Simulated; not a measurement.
GeTe:
```xyz
2
Lattice="2.1133 1.2201 3.6470 -2.1133 1.2201 3.6470 0.0000 -2.4402 3.6470" Properties=species:S:1:pos:R:3 pbc="T T T"
Ge     0.0000     0.0000     2.5590
Te     0.0000     0.0000     8.3821
```

Relaxed with PBE. Special points in fractions of this cell's reciprocal vectors: Γ (0.000, 0.000, 0.000); T (0.500, 0.500, 0.500); H2 (0.759, 0.241, 0.500); H0 (0.500, -0.241, 0.241); L (0.500, 0.000, 0.000); S0 (0.371, -0.371, 0.000); S2 (0.629, 0.000, 0.371); F (0.500, 0.000, 0.500).

### Question
List the band energies nearest the valence-band maximum at these points for DFT-PBE with PAW potentials.

### Answer
In eV from the valence-band maximum; about four levels below and three above (degenerate sets whole), none deeper than 8.9 eV; points with the same levels are listed once.

| k | below | above |
|---|---|---|
| Γ | -4.96 -1.70 -1.58 -1.58 | 2.71 3.28 3.28 |
| T | -8.45 -1.32 -1.32 -0.34 | 0.89 0.89 1.37 |
| H2 | -8.06 -4.53 -4.41 -0.63 | 1.31 5.23 5.25 |
| L | -8.76 -1.76 -1.67 -0.21 | 0.56 0.79 1.16 |
| S0 | -8.12 -4.84 -2.91 -2.43 | 3.16 3.61 4.95 |
| F | -7.41 -5.01 -3.31 -3.29 | 2.31 5.22 5.84 |

Space group R3m. Symmetry was held in the PBE relaxation; of distortions, only those at the zone centre were tested. Spin–orbit coupling is left out wherever it is not named.

Potentials: the later of the program's two PAW sets.
